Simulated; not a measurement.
**BaTaO₃: relaxation step by step**

The cell of BaTaO₃ is invented: random cell by space group and Wyckoff sites (Immm, No. 71). Lengths were set from tabulated atomic sizes, so they are only a guess.

```
Ba Ta O
1.0
    -2.29127    2.75375    3.24860
     2.29127   -2.75375    3.24860
     2.29127    2.75375   -3.24860
Ba Ta O
1 1 3
Direct
  0.50000 0.50000 0.00000
  0.00000 0.50000 0.50000
  0.08613 0.08613 0.00000
  0.91387 0.91387 0.00000
  0.50000 0.00000 0.50000
```

Level of theory: DFT PBE, scalar-relativistic, plane waves, PAW. Cutoff 420 eV, Gaussian smearing, Γ-centred meshes. Cell and atoms relax first on a coarse mesh and then on a finer one. In between, the cell is made exact in the group found at 0.06 Å. In metals the finer mesh still leaves noise of several meV/atom or more. The steps can't lower the symmetry of their start. Collinear spin is switched on along the way, since trial moments persisted in a coarse test.

Steps on the 6×6×6 mesh (5 atoms, 18 steps). The free energy counts from the last step; some steps are skipped; the plane-wave basis is renewed at times, which shifts energy and pressure.

| step | ΔF (meV/atom) | V (Å³/atom) | P (GPa) | largest force component (eV/Å) |
| --- | --- | --- | --- | --- |
| 1 | 926.1 | 16.40 | 19.03 | 20.383 |
| 2 | 412.4 | 16.90 | 7.93 | 7.175 |
| 4 | 143.1 | 18.16 | 2.66 | 0.772 |
| 5 | 128.9 | 19.15 | -0.44 | 0.244 |
| 6 | 128.0 | 19.01 | 0.07 | 0.028 |
| 8 | 45.1 | 19.94 | 1.94 | 0.009 |
| 9 | 33.0 | 20.91 | 0.92 | 0.018 |
| 10 | 33.7 | 21.71 | -0.02 | 0.008 |
| 11 | 12.3 | 21.71 | 0.73 | 0.015 |
| 13 | 9.4 | 23.32 | -0.03 | 0.072 |
| 14 | 9.0 | 23.24 | 0.07 | 0.025 |
| 15 | 1.8 | 23.24 | 0.25 | 0.026 |
| 17 | 2.0 | 23.77 | -0.11 | 0.038 |
| 18 | 0.0 | 23.77 | -0.05 | 0.038 |

Steps on the 10×10×10 mesh (5 atoms, 13 steps). The free energy counts from the last step; some steps are skipped; the plane-wave basis is renewed at times, which shifts energy and pressure.

```csv
step,ΔF (meV/atom),V (Å³/atom),P (GPa),largest force component (eV/Å)
1,24.0,23.77,-1.33,0.258
2,8.2,23.93,-0.19,0.024
4,4.0,24.69,-0.17,0.025
5,3.8,24.62,0.02,0.022
6,3.8,24.64,0.00,0.000
8,0.8,24.96,0.10,0.021
9,1.0,25.15,-0.01,0.011
10,1.1,25.17,0.00,0.000
12,0.1,25.24,0.01,0.001
13,0.0,25.24,0.01,0.001
```

The relaxed structure, after a last relaxation on the converged mesh:

```
Ba Ta O
1.0
    -2.10468    3.76929    3.97650
     2.10468   -3.76929    3.97650
     2.10468    3.76929   -3.97650
Ba Ta O
1 1 3
Direct
  0.50000 0.00000 0.50000
  0.00000 0.50000 0.50000
  0.90129 0.00000 0.90129
  0.09871 0.00000 0.09871
  0.50000 0.50000 0.00000
```

The symmetry stays Immm (No. 71). The volume per atom grows by 53.9 %, from 16.4 to 25.2 Å³. The shortest distance goes from 1.12 Å (O–O) to 1.49 Å (O–O). The energy falls by about 0.95 eV/atom (the start's value is from the coarse mesh). The end is written in a standard setting, so origin, axes and order of atoms can differ from the start's. Ba has 2 O at 2.10 Å, 2 O at 3.03 Å and 2 Ta at 3.98 Å; Ta is surrounded by 4 O at 2.23 Å, 2 O at 3.77 Å and 2 Ba at 3.98 Å; O on a site of symmetry m2m is surrounded by 1 O at 1.49 Å, 2 Ta at 2.23 Å and 1 Ba at 3.03 Å; 1 more site not described.

* Volume per atom: 25.24 Å³
* Density: 4.82 g/cm³
* Formation energy: −0.32 eV/atom
* Gap on the 10×10×10 mesh of the 5-atom cell: 0 eV (a metal)
* Net moment per atom: 0.32 μB
* Moment by site: Ta 0.7 μB

The zero of energy is the elements' standard structures at the same level (O₂ as a molecule); no fitted shifts are applied.

The last run used collinear spin and Gaussian smearing of 0.10 eV. These runs have no spin–orbit coupling, which can matter for Ta. The magnetic state reached may not be the lowest. A structure relaxed within its symmetry needn't be a true minimum. In all, the 4 runs took 14 min on 1 thread of Intel(R) Xeon(R) 6975P-C (Granite Rapids), with other jobs on the host. Another cell of BaTaO3 relaxed alike but without spin, in Pm-3m, lies 2.55 eV/atom lower, so this cell isn't the stable form at this level. Site moments count only spheres around the atoms; the net moment includes the space between them.
